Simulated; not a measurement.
**PaGe₂ in the ZrSi2-type structure**

Level of theory: DFT, PBE+U (U_eff = 3 eV on Pa 5f), scalar-relativistic, collinear spin; plane waves to 420 eV with PAW datasets, Γ-centred 6×6×6 mesh, 0.05 eV Gaussian smearing. The datasets are the program's generated set soft_2.

```
Pa Ge
1.0
     2.03684   -8.26022    0.00000
     2.03684    8.26022    0.00000
     0.00000    0.00000    4.05047
Pa Ge
2 4
Direct
  0.60638 0.39362 0.25000
  0.39362 0.60638 0.75000
  0.94890 0.05110 0.25000
  0.05110 0.94890 0.75000
  0.24971 0.75029 0.25000
  0.75029 0.24971 0.75000
```

The structure was built from a prototype; whether the compound forms in it isn't claimed.

Magnetic state: ferromagnetic, site spin moments Pa 0.90 μB.

Cell and atoms are those of this level's equilibrium.

Path: Γ–Y–C0 | Σ0–Γ–Z–A0 | E0–T–Y | Γ–S–R–Z–T, with Γ = (0.000, 0.000, 0.000), Y = (-0.500, 0.500, 0.000), C0 = (-0.265, 0.735, 0.000), Σ0 = (0.265, 0.265, 0.000), Z = (0.000, 0.000, 0.500), A0 = (0.265, 0.265, 0.500), E0 = (-0.265, 0.735, 0.500), T = (-0.500, 0.500, 0.500), S = (0.000, 0.500, 0.000), R = (0.000, 0.500, 0.500) in reciprocal vectors of the calculation's cell.

**Question.** Is it a metal or an insulator, and if it has a gap, where are the band edges on this path?

**Answer.** A metal: bands cross the Fermi level.

Bands as a text map, energy in eV from the Fermi level (dashes), each leg drawn with the same width, + spin up, o spin down, # both:
```
  5.57 |###o# +##o#### ####o#+o#+#  oo  #    # # #######o# + + o+#+     
  5.14 |#+ +   o##############+ o o###      ###  ####   +# o#o +        
  4.71 |+# oooo###    #  ++#o o##o#+###o #oo#o#oo++ ##### o####o####o oo
  4.29 |#o#######o####o #o##+#+#######+#####o+o###o#oo++ ###+######o####
  3.86 |######+###+##o#o#### +#o++ oooo+#o##################o++o#oo#+###
  3.43 |##ooo## +#####+##+# ##++o o+++##o#########+####oo+o#+oo+ +++o###
  3.00 |#######ooo###oo####o###o#o+   ++#o #o########o###o#+ + o#oo##   
  2.57 |##########o#####o#########ooooooo####oo##########+oooo##########
  2.14 |#######################oo###############################oooo####
  1.71 |################################################################
  1.29 |++###########+###++#### ++o+++##+#oo#####+++##++###++#++#  ooooo
  0.86 |#############o#+######o#  +     # ++#o######+###+#    #  ##+++++
  0.43 |+  +#ooo#o#oo# o++++o++# #       #  +###o+++o##o#      #+###+   
  0.00 |-----########o##----#-#o#---------##-+#o#---+o##--------ooooo###
 -0.43 |##oo#++#+#+++##o#### ##+         # # o ++###o++##       #++++   
 -0.86 |  ++  # # ######    o#o ######      #+#     ######+#####o       
 -1.29 |++########++++###++######+++++###+++#####++##++++###+++++####+++
 -1.71 |########ooooooo########o#      ##############oooo#++   o#oooo###
 -2.14 |#########o     o######+++##o####o#++##oo#####    #######++++++++
 -2.57 |###++++ ##++++#####+  o  + +oo+ +   # +++#####++###o  #         
 -3.00 | +#      +####+ +  o  +   o#++     # #o    # +####+###          
 -3.43 |   ####      + #   +     ##     ####  ###   # ++  #   #o   o####
 -3.86 |       #      #        ##      #    o#       o   ### # +###+    
 -4.29 |        #oooo#      # o    ####     +        +###  ##           
 -4.71 |#######  ++++    ### #+                ####                     
 -5.14 |       #        #                     #    #                    
 -5.57 |          oooo      #                         ooo               
 -6.00 |        ##++++#                      #      #o+++               
        Γ    Y     CΣ     Γ    Z    AE    T     YΓ     S    R    Z     T
```

Open d and f shells can converge to several self-consistent states; this is the one that the run reached. These numbers lack spin–orbit coupling. Site moments are of spin, integrated over atomic spheres. Outside insulating oxides and halides a U of this size tends to overlocalise the f electrons and swell the cell by several per cent or more; the magnetism that it makes in a metal isn't a prediction either.

The run behind this (6 atoms in its input, 2 SCF iterations) took 1.8 min (wall time) on 4 threads (processor not recorded). The program was a development build.
